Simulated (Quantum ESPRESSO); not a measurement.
Field gradients of Ca₃PN from the PAW reconstruction of the field gradient on a scalar-relativistic PBE ground state (a modified build of Quantum ESPRESSO, JTH datasets), 25 Ha, k-mesh 5×5×5 through Γ:

```yaml
crystal:
  lattice:
    - [4.75878, 0.00000, 0.00000]
    - [0.00000, 4.75878, 0.00000]
    - [0.00000, 0.00000, 4.61743]
  atoms:
    - { symbol: Ca, position: [0.50000, 0.00000, 0.50000] }
    - { symbol: Ca, position: [0.00000, 0.50000, 0.50000] }
    - { symbol: Ca, position: [0.50000, 0.50000, 0.00000] }
    - { symbol: P, position: [0.00000, 0.00000, 0.00000] }
    - { symbol: N, position: [0.50000, 0.50000, 0.50000] }
```
The cell was made here from a computed Materials Project entry: strained by -2 % along the cube axis and by +1 % across it, atoms relaxed (PBE without dispersion, pw.x of Quantum ESPRESSO, symmetry kept). The parent is Ca3PN in Pm-3m; whether this form has been observed was not checked. Stability against distortions was not tested.

Vzz is the sum of three terms, each taken along its main axis: the smooth valence density, the ions (nucleus and frozen core) with the augmentation charges of all other spheres, and the all-electron minus smooth density in the atom's own sphere. The split hangs on the datasets.  Cores are frozen. Against all-electron runs on small test molecules, this scheme's |Vzz| missed by under 1 % on N. Ca, P had no test against all-electron runs.

| site | smooth valence density | ions and other spheres | own sphere | Vzz (a.u.) |
|---|---|---|---|---|
| Ca1 (atoms 1, 2) | -0.262 | 0.252 | ___ | ___ |
| Ca2 (atom 3) | -0.283 | 0.271 | ___ | ___ |
| P (atom 4) | -0.001 | -0.004 | ___ | ___ |
| N (atom 5) | -0.079 | 0.045 | ___ | ___ |

Q: Some entries are withheld; supply them.

A: 
- Ca1 (atoms 1, 2), own sphere: -1.045
- Ca1 (atoms 1, 2), Vzz (a.u.): -1.055
- Ca2 (atom 3), own sphere: -1.313
- Ca2 (atom 3), Vzz (a.u.): -1.325
- P (atom 4), own sphere: -0.073
- P (atom 4), Vzz (a.u.): -0.078
- N (atom 5), own sphere: -0.049
- N (atom 5), Vzz (a.u.): -0.084
